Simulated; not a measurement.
**KAcSe₂ in the NaFeO2-type structure**

The computed numbers are results of PBE, scalar-relativistic (no spin polarisation) in a plane-wave PAW code at 600 eV, Γ-centred 6×6×6 mesh, 0.05 eV Gaussian smearing; PAW files: the program's generated set soft_2.

```cif
data_structure
_symmetry_space_group_name_H-M 'R-3m:H'
_symmetry_Int_Tables_number 166
_cell_length_a 4.5854
_cell_length_b 4.5854
_cell_length_c 23.1559
_cell_angle_alpha 90.000
_cell_angle_beta 90.000
_cell_angle_gamma 120.000
_cell_volume 421.65
loop_
_atom_site_label
_atom_site_type_symbol
_atom_site_symmetry_multiplicity
_atom_site_Wyckoff_symbol
_atom_site_fract_x
_atom_site_fract_y
_atom_site_fract_z
_atom_site_occupancy
K1 K 3 b 0.66667 0.33333 0.83333 1
Ac1 Ac 3 a 0.00000 0.00000 0.00000 1
Se1 Se 6 c 0.33333 0.66667 0.92743 1
```

The cell came from substitution into a structure type; whether the compound takes it is for experiment to say.

Task: Which orbitals make up the states within about 0.6 eV of each band edge?

Result: Valence edge: Se 4p 88 %. Conduction edge: Ac 6d 78 %, Se 4p 10 %. Shares are among the projected shells; the gap is 2.52 eV.

Density of states (tetrahedra, averaged over 0.4 eV; states/eV per cell of 4 atoms; energy in eV from the Fermi level; projections on Löwdin-orthogonalised atomic orbitals, summed over sites):

```tsv
E	total	Se 4p	Ac 6d	Ac 5f	K 4s	Ac 7s
-3.65	0.0	0.0	0.0	0.0	0.0	0.0
-3.25	3.3	2.2	0.5	0.1	0.1	0.4
-2.85	2.6	1.8	0.3	0.1	0.1	0.2
-2.45	8.1	5.9	1.6	0.1	0.2	0.1
-2.05	6.5	5.2	0.8	0.1	0.0	0.0
-1.65	7.5	6.5	0.3	0.4	0.0	0.0
-1.25	2.0	1.8	0.0	0.1	0.0	0.0
-0.85	0.0	0.0	0.0	0.0	0.0	0.0
-0.45	0.0	0.0	0.0	0.0	0.0	0.0
-0.05	0.0	0.0	0.0	0.0	0.0	0.0
0.35	0.0	0.0	0.0	0.0	0.0	0.0
0.75	0.0	0.0	0.0	0.0	0.0	0.0
1.15	0.0	0.0	0.0	0.0	0.0	0.0
1.55	1.1	0.1	0.8	0.0	0.0	0.0
1.95	2.8	0.2	1.9	0.2	0.1	0.1
2.35	2.0	0.2	1.3	0.2	0.1	0.1
2.75	3.2	0.2	2.0	0.4	0.2	0.1
3.15	3.5	0.2	1.6	0.6	0.4	0.1
3.55	3.8	0.2	1.6	0.8	0.4	0.1
3.95	4.4	0.3	1.4	1.1	0.3	0.3
4.35	5.8	0.3	1.7	2.0	0.3	0.2
4.75	6.5	0.3	1.3	3.4	0.2	0.2
5.15	7.8	0.4	1.1	4.4	0.2	0.4
```

Formal charges K⁺, Ac³⁺, Se²⁻ balance and leave closed shells on every ion, so a band insulator is expected, and the gap is 2.52 eV.

Crossing the gap moves an electron from the anion's filled p shell to the metal's empty orbitals, as in ionic insulators.

Kohn–Sham gaps of semilocal functionals lie under measured ones, often by a third or more. Scalar-relativistic only: spin–orbit splittings of the heavy atoms' levels are missing.

A run of the PBE single point behind this (4 atoms in its input) took 58 s on 2 threads of Intel Xeon Platinum 8375C (Ice Lake), with a peak memory of 1.2 GiB. Launch command: `dft run input.yaml --threads 2 --pin off --max-ram 3072MiB --backend cpu --events-out ev --progress --plain --runs-dir out`. The host was shared, so the time is rough. The program was a development build.
